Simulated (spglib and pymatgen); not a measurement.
## NiH in Fm-3m

```cif
data_H4Ni4
_chemical_formula_sum 'Ni4 H4'
_space_group_name_H-M_alt 'Fm-3m'
_space_group_IT_number 225
_space_group_name_Hall '-F 4 2 3'
_cell_length_a 3.67734
_cell_length_b 3.67734
_cell_length_c 3.67734
_cell_angle_alpha 90.000
_cell_angle_beta 90.000
_cell_angle_gamma 90.000
loop_
_atom_site_label
_atom_site_type_symbol
_atom_site_symmetry_multiplicity
_atom_site_Wyckoff_symbol
_atom_site_fract_x
_atom_site_fract_y
_atom_site_fract_z
_atom_site_occupancy
Ni1 Ni 4 a 0.00000 0.00000 0.00000 1
H1 H 4 b 0.50000 0.50000 0.50000 1
```

### Question
Describe the stacking of atomic layers parallel to (110) and the surface mesh of an ideal cut.

### Answer
Surface mesh 2.600 Å × 3.677 Å, angle 90.0°, area 9.56 Å². The stacking repeats (up to a lateral shift) every 1.300 Å. Layers (atoms within 0.1 Å grouped), per mesh:

```tsv
layer	height (Å)	atoms	gap to next (Å)
1	0.00	H Ni	1.30
```

Coordinates from mp-24719 of the Materials Project (computed, not measured). Analysis: spglib and pymatgen, 0.01 Å.
